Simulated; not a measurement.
# AcP (rocksalt structure)

Method: PBE, scalar-relativistic; no spin polarisation; PAW, 600 eV, 10×10×10 k-mesh, Gaussian smearing of 0.05 eV. The datasets are the program's generated set soft_2.

```
CELL_PARAMETERS angstrom
0.00000 3.14769 3.14769
3.14769 0.00000 3.14769
3.14769 3.14769 0.00000
ATOMIC_POSITIONS crystal
Ac 0.50000 0.50000 0.50000
P 0.00000 0.00000 0.00000
```

The start was a prototype's sites filled with these elements, not a measured cell.

The cell is relaxed to zero pressure at this level.

The cell has space group Fm-3m (read at 0.01 Å). In it the stress is 0.00, 0.00, 0.00, 0.00, 0.00, 0.00 GPa and the largest force component 0.000 eV/Å. Each change below starts from this cell, without further relaxation. Stress is in GPa, positive in compression, in the order xx, yy, zz, yz, xz, xy; energies are counted from the cell above.

**Question.** One atom was moved along a Cartesian axis, and these forces appeared. Which atom, and about how far?
```
atom  Fx (eV/Å)     Fy      Fz
 Ac1      0.000  0.000  -0.088
  P2      0.000  0.000   0.087
```

**Answer.** Atom 1 (Ac) is moved by 0.05 Å along z; the energy changes by 2.0 meV per cell. Moving the other atom the opposite way is the same thing.

**Question.** One atom was moved along a Cartesian axis, and these forces appeared. Which atom, and about how far?
```
atom  Fx (eV/Å)     Fy      Fz
 Ac1      0.000  0.000   0.271
  P2      0.000  0.000  -0.271
```

**Answer.** Atom 2 (P) is moved by 0.12 Å along z; the energy changes by 14.2 meV per cell. Moving the other atom the opposite way is the same thing.

**Question.** A single strain component, atoms carried along, gave the stress -0.48, -2.66, -0.48, 0.00, 0.00, 0.00. Which component, and about how large?

**Answer.** An engineering strain of 2 % in yy; the energy changes by 10.8 meV per cell.

**Question.** A single strain component, atoms carried along, gave the stress -1.41, -0.24, -0.24, 0.00, 0.00, 0.00. Which component, and about how large?

**Answer.** An engineering strain of 1 % in xx; the energy changes by 2.8 meV per cell.

**Question.** All atoms and the cell are disturbed at random:
```xyz
2
Lattice="0.0260 3.1392 3.1350 3.1489 0.0016 3.1595 3.1336 3.1484 0.0169" Properties=species:S:1:pos:R:3 pbc="T T T"
Ac    3.0795    3.1755    3.1875
P     0.0748   -0.0309   -0.0318
```
Give the energy change, the stress and the forces.

**Answer.** 36.3 meV per cell; stress 2.29, 0.29, 0.48, 0.01, -0.25, 0.04 GPa. The gap on the mesh goes from 0.08 eV (close to the smearing width) to 0.33 eV.
| atom | Fx (eV/Å) | Fy | Fz |
| --- | --- | --- | --- |
| Ac1 | 0.410 | -0.118 | -0.122 |
| P2 | -0.410 | 0.118 | 0.122 |

**Question.** All atoms and the cell are disturbed at random:
```
CELL_PARAMETERS angstrom
0.00086 3.18209 3.14854
3.15350 0.00934 3.14005
3.15889 3.17900 0.00395
ATOMIC_POSITIONS crystal
Ac 0.49090 0.50989 0.50841
P 0.00910 0.99011 0.99159
```
Give the energy change, the stress and the forces.

**Answer.** 15.4 meV per cell; stress 0.17, -1.46, -0.22, -0.13, 0.04, -0.05 GPa. The gap on the mesh goes from 0.08 eV (close to the smearing width) to 0.13 eV (close to the smearing width).
```
atom  Fx (eV/Å)      Fy      Fz
 Ac1     -0.249   0.005  -0.009
  P2      0.249  -0.005   0.009
```

For elements this heavy, spin–orbit coupling would shift levels and gaps; it isn't included here.

Run times: 7 timed runs behind this (PBE single point; inputs of 2 atoms) took 5.9 to 53 s of wall time each (median 15 s), on 2 threads of Arm Neoverse V1. Launch command: `dft run input.yaml --threads 2 --pin off --max-ram 3072MiB --backend cpu --events-out ev --progress --plain --runs-dir out`. The hosts were shared, so the times are rough. The program was a development build.
